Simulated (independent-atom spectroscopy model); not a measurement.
**X-ray fluorescence of BaWO₄**

Material: BaWO₄, density 6.256 g/cm³ (from a DFT-relaxed cell). Calculated with the Sherman equation for a thick sample under monochromatic light: primary fluorescence only, ideal detector. Only a fixed set of main lines is modelled (Kα, Kβ; from Sc Lℓ, Lη, Lα, Lβ1-4,6,15, Lγ1-3; from Gd Mα and Mβ, which are rough), and Siegbahn partners within 80 eV are merged at their weighted mean. Lines under 1 keV or 0.3 % are left out.

Input settings:

```yaml
task: "xrf"
elements: ["Ba", "W", "O"]
counts: [1, 1, 4]
density: 6.256   # g/cm^3
photon_energy: 20.216   # keV
incidence_angle: 45   # deg
take_off_angle: 45   # deg
```

Conditions: 20.216 keV photons, incidence 45°, take-off 45° from the surface.

| energy (keV) | assignment | relative intensity | depth (μm) |
| --- | --- | --- | --- |
| 1.773 | W Mα1,2 | 2.0 | 0.61 |
| 1.834 | W Mβ | 0.62 | 0.55 |
| 4.465 | Ba Lα1,2 | 5.2 | 2.2 |
| 4.827 | Ba Lβ1 | 3.7 | 2.6 |
| 4.897 | Ba Lβ3,4 | 2.4 | 2.7 |
| 5.157 | Ba Lβ2,15 | 1.1 | 3.0 |
| 5.531 | Ba Lγ1 | 0.57 | 2.5 |
| 5.804 | Ba Lγ2,3 | 0.51 | 2.5 |
| 7.387 | W Lℓ | 3.6 | 3.9 |
| 8.391 | W Lα1,2 | 100.0 | 5.1 |
| 8.724 | W Lη | 2.0 | 5.6 |
| 9.525 | W Lβ4 | 12.3 | 6.7 |
| 9.612 | W Lβ6 | 1.5 | 6.8 |
| 9.672 | W Lβ1 | 90.6 | 6.9 |
| 9.819 | W Lβ3 | 16.3 | 7.1 |
| 9.960 | W Lβ2,15 | 25.0 | 7.3 |
| 11.285 | W Lγ1 | 15.8 | 6.5 |
| 11.646 | W Lγ2,3 | 6.1 | 5.8 |

The depth is the 1/e sampling depth of each line in this geometry.

Task: How do the shares of the listed intensity compare with the atomic fractions?

Result: W: 95.4 % of the intensity, 16.7 % of the atoms; Ba: 4.6 % of the intensity, 16.7 % of the atoms. Excitation, fluorescence yield and absorption in the matrix differ from line to line. No peak is listed for O (not excited, outside the range or under the cut).
